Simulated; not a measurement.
A bilayer cut from bulk BN (h-BN type, space group P6_3/mmc), in the bulk's stacking and in-plane cell, with 15 Å of vacuum. The upper layer (atoms 3 to 4) slides over the lower.

```
CELL_PARAMETERS angstrom
      2.50643     0.00000     0.00000
      1.25322     2.17063     0.00000
      0.00000     0.00000    18.30692
ATOMIC_POSITIONS crystal
  B  0.66667 0.66667 0.40817
  N  0.33333 0.33333 0.40808
  B  0.33333 0.33333 0.59183
  N  0.66667 0.66667 0.59192
```

In-plane vectors a = (2.506, 0.000) Å, b = (1.253, 2.171) Å, area 5.44 Å². The shift is x·a + y·b, and the map repeats with period 1 in x and y. Atoms relax along the normal only. γ = [E(shift) − E(0)] / area.

Level of theory: PBE-D3(BJ) (plane waves to 420 eV, PAW, scalar-relativistic). k mesh 15×15×1 (Γ-centred), Fermi-Dirac smearing 0.05 eV. E is the zero-smearing estimate. BN was relaxed with its symmetry unable to fall. The zero of γ is zero shift.

The scan covers x from 0.000 to 0.833 in 6 points and y from 0.000 to 0.833 in 6 points.

Problem. Where does the grid have local minima besides zero shift?

Solution. (x, y) = (2/6, 2/6) at 8.8 mJ/m².

Problem. Stepping between nearest grid points (6 neighbours each), what is the highest γ met on the easiest way from zero shift to the shift a?

Solution. 14.6 mJ/m².

Problem. Which grid point, or set of equal points, is the highest, and at what γ?

Solution. x = 0.667, y = 0.667 (53.2 mJ/m²).

Problem. Which atoms are eclipsed at x = 0.667, y = 0.667?

Solution. N above N.

(The slope of γ gives the shear force per area between the displaced halves; near zero shift its curvature is an elastic stiffness.)
